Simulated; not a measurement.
**TaAl3 and its competing phases**

Theory: DFT PBE, scalar-relativistic, plane waves, PAW. Settings: cutoff 420 eV, Γ-centred meshes spaced at most about 0.3 Å⁻¹, and about 0.25 Å⁻¹ or finer for metals (2π included), Gaussian smearing. No spin polarisation.

Formation energies are uncorrected and refer to the elements' standard structures at the same level.

Temperature and zero-point effects are left out. These runs have no spin–orbit coupling, which can matter for Ta.

The competitors are the elements and 3 reference phases of this chemical system (from databases or known types: Ta2Al, Ta5Al3, TaAl3), relaxed at the same level; other known phases may be missing.

The candidate was reached from: a relaxed cell, shaken at random and relaxed again.

```yaml
crystal:
  lattice:
    - [0.00000, 4.24495, 5.67196]
    - [2.71486, 0.00000, 5.67196]
    - [2.71486, 4.24495, 0.00000]
  atoms:
    - { symbol: Ta, position: [0.37335, 0.37335, 0.62665] }
    - { symbol: Ta, position: [0.62665, 0.62665, 0.37335] }
    - { symbol: Al, position: [0.00000, 0.00000, 0.50000] }
    - { symbol: Al, position: [0.87168, 0.87168, 0.12832] }
    - { symbol: Al, position: [0.25000, 0.25000, 0.25000] }
    - { symbol: Al, position: [0.50000, 0.50000, 0.00000] }
    - { symbol: Al, position: [0.75000, 0.75000, 0.75000] }
    - { symbol: Al, position: [0.12832, 0.12832, 0.87168] }
```

Question: Is it stable, and against what?

Answer: Not the lowest form: another structure of the same formula lies lower. Its formation energy is -0.208 eV/atom. The lowest competing phase at this composition is this:

```
phase       space group  source  share of atoms  ΔE_f (eV/atom)
TaAl3  I4/mmm (No. 139)     COD          1.0000          -0.314
```

The candidate lies 106 meV/atom above this phase. The candidate matches no cell in the subsets of the Crystallography Open Database and the Materials Project at hand. It is metastable at best. Whether it is a true minimum wasn't tested by phonons.
